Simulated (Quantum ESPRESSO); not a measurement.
# LaAlH6: field gradients at the nuclei

```
CELL_PARAMETERS angstrom
      3.25800     1.88101     2.09713
     -3.25800     1.88101     2.09713
      0.00000    -3.76201     2.09713
ATOMIC_POSITIONS crystal
  La 0.50000 0.50000 0.50000
  Al 0.00000 0.00000 0.00000
  H  0.93995 0.29183 0.29183
  H  0.06005 0.70817 0.70817
  H  0.29183 0.93995 0.29183
  H  0.70817 0.06005 0.70817
  H  0.29183 0.29183 0.93995
  H  0.70817 0.70817 0.06005
```
Geometry: a computed entry of the Materials Project; it was not checked against measured cells. It is LaAlH6 in R-3m; whether this form has been observed was not checked. Stability against distortions was not tested. Forces on the atoms reach 0.11 eV/Å at this level. The run has no spin polarisation.

Computed: field gradients by the PAW reconstruction of the field gradient on a scalar-relativistic PBE ground state (a modified build of Quantum ESPRESSO, JTH datasets), 30 Ha, k-mesh 5×5×5 through Γ.

```json
[
 {"site": "La (atom 1)", "site symmetry": "-3m", "Vzz (10²¹ V/m²)": "-0.23", "η_Q": "0.00", "∣C_Q∣ (MHz)": "1.10 (¹³⁹La)"},
 {"site": "Al (atom 2)", "site symmetry": "-3m", "Vzz (10²¹ V/m²)": "-2.04", "η_Q": "0.00", "∣C_Q∣ (MHz)": "7.24 (²⁷Al)"},
 {"site": "H (atoms 3, 4, 5, 6, 7, 8)", "site symmetry": "m", "Vzz (10²¹ V/m²)": "0.68", "η_Q": "0.66", "∣C_Q∣ (MHz)": "0.047 (²H)"}
]
```

Quadrupole moments taken as inputs (sizes, barn, from the tables of PySCF and pymatgen): ¹³⁹La 0.2, ²⁷Al 0.1466, ²H 0.00286.

Convention: |Vzz| is the largest principal value, η_Q = (Vxx − Vyy)/Vzz, |C_Q| = |eQVzz/h|. Cores are frozen. Against all-electron runs on small test molecules, this scheme's |Vzz| missed by −7 % on Al, −3 to +1 % on H. La had no test against all-electron runs. Spin–orbit coupling is left out, a limit on La.
